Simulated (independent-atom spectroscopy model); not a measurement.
**Electron backscattering and penetration of RbVO₃**

Material: RbVO₃, density 3.566 g/cm³ (from a DFT-relaxed cell). Simulated by single-scattering Monte Carlo in a thick homogeneous target (6000 tracks per energy, so values carry statistical noise): Dirac partial-wave elastic cross sections of free atoms and continuous slowing down by the Joy-Luo formula, without straggling or secondary electrons. Tracks are followed down to 3 % of the beam energy or 100 eV, whichever is larger.

Beam tilt 0° from the normal.

```tsv
beam (keV)	backscatter coefficient	mean exit energy / beam energy	depth holding 99 % of tracks (nm)	median deposition depth (nm)	radius holding 90 % of exits (nm)
15	0.26	0.67	1600	520	880
25	0.25	0.65	3700	1200	2300
30	0.25	0.66	5100	1700	3000
```

Run: 2.3 s of CPU time on 1 thread of Intel(R) Xeon(R) Processor @ 2.60GHz (shared host), peak memory 0.87 GiB.
